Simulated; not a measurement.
Polymorphs of InN, each relaxed with DFT-HSE06 with PAW potentials:

A: zinc blende (F-43m)
a = b = c = 4.9837 Å, α = β = γ = 90.00°

| atom | site | symmetry | x | y | z |
|---|---|---|---|---|---|
| N | 4c | -43m | 0.2500 | 0.2500 | 0.2500 |
| In | 4a | -43m | 0.0000 | 0.0000 | 0.0000 |

B: rock salt (Fm-3m)
a = 4.6384 Å, b = 4.6384 Å, c = 4.6384 Å, α = 90.00°, β = 90.00°, γ = 90.00°

```
atom  site  symmetry       x       y       z
----  ----  --------  ------  ------  ------
N       4a      m-3m  0.0000  0.0000  0.0000
In      4b      m-3m  0.5000  0.5000  0.5000
```

Task: Rank these by energy per atom at 0 K (lowest first), as HSE06 gives it.

Result: A (+0 meV/atom), B (+191 meV/atom)

Task: Give each one's gap.

Result: A 0.51 eV; B 1.05 eV.

Not the usual ambient phase: B. All cells were relaxed under the symmetry of their starts (and spin orders); stability against distortions was not tested throughout. Spin–orbit coupling is left out wherever it is not named.

Potentials: the later of the program's two PAW sets.
